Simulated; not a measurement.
# Putting Mg into PbS

These are results of DFT r2SCAN, scalar-relativistic, plane waves, PAW, not measurements.

Plane waves to 500 eV, a k mesh through Γ of 6×6×4 on the computed 4-atom cell and Gaussian smearing (0.02 eV); no spin polarisation for the host; each changed cell takes a mesh and smearing chosen by its own gap and starts from the host's moments or customary ones, or runs without spin. Cells and atoms are relaxed to the nearest stationary point that keeps the symmetry of their start (forces under 0.02 to 0.04 eV/Å, stress under 0.1 to 0.2 GPa); energies are at zero smearing, without zero-point or thermal terms.

Relaxed host (gap on the mesh 0.76 eV):

```
Pb S
1.0
     2.05694   -3.56583    0.00000
     2.05694    3.56583    0.00000
     0.00000    0.00000    7.55994
Pb S
2 2
Direct
  0.00103 0.99897 0.48673
  0.99897 0.00103 0.98673
  0.66715 0.33285 0.69247
  0.33285 0.66715 0.19247
```

Cases: (1) 2 Mg in a 1×1×1 repeat of the cell, at (0.333 0.667 0.767), (0.667 0.333 0.267) in fractions of that repeat, 2.44 Å from the nearest atom of the relaxed host.

**Question.** Give the energy per Mg taken from Mg metal (negative: uptake is favourable), the mean voltage, the swelling and the final surroundings.

**Answer.**
| case | formula | energy per Mg (eV) | mean voltage (V) | ΔV (%) | principal strains (%) | nearest host atoms of the first Mg | gap (eV) |
| --- | --- | --- | --- | --- | --- | --- | --- |
| 1 | MgPbS | -1.03 | 0.52 | +44.7 | +63.7 -5.9 -6.0 | 3 (S) from 2.41 Å | 0 |

Each ion keeps what symmetry its start has, so a lower place off a symmetric site can be missed, above all for H.

Voltages count 2 electrons per Mg and hold for the ions inside the host, not for its break-up into other phases.

Relaxed structure of case 1:

```
Pb S Mg
1.0
     1.93498   -3.35104    0.00000
     1.93498    3.35104    0.00000
     0.00000    0.00000   12.37542
Pb S Mg
2 2 2
Direct
  0.00041 0.99959 0.47224
  0.99959 0.00041 0.97224
  0.99873 0.00127 0.70054
  0.00127 0.99873 0.20054
  0.66539 0.33461 0.77309
  0.33461 0.66539 0.27309
```

Spin-orbit coupling is left out. In MgPbS a bond of the host changes by more than 0.6 Å or the volume by a third: the framework has rearranged or swollen or shrunk strongly, and the figure may no longer describe a topotactic step.

This form of PbS, the host, isn't the compound's usual structure.

Cost: 2 runs of about 5.7 core-minutes in all, on Intel Xeon 6975P-C (Granite Rapids) (shared hosts).